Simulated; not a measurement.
Data:

PbS (rock salt), conventional cell a = 6.009 Å, b = 6.009 Å, c = 6.009 Å, α = 90.00°, β = 90.00°, γ = 90.00°. The calculation uses the primitive cell of 2 atoms, to which meshes and values per cell refer.

The volume is varied about the relaxed value V₀ at fixed cell shape. Symmetry pins the atoms to their sites.

Computed with PBE (plane waves to 420 eV, PAW, scalar-relativistic). k mesh 10×10×10 (Γ-centred), Fermi-Dirac smearing 0.05 eV. E stands for the smeared free energy. Stress and pressure are positive under compression. PbS was relaxed with its symmetry unable to fall. Spin-orbit coupling is left out, though Pb is heavy. The relaxation of PbS began in Pnma and ended in this group. The zero of ΔE is the relaxed starting cell.

The scan covers V/V₀ from 0.900 to 1.100 in 11 points.

Q: What is the fitted pressure derivative B₀′?

A: 4.3.

Q: What bulk modulus B₀ follows from a third-order Birch-Murnaghan fit?

A: 52.7 GPa.

(Under strain, the slope of the energy per volume gives the stress and its curvature an elastic modulus.)
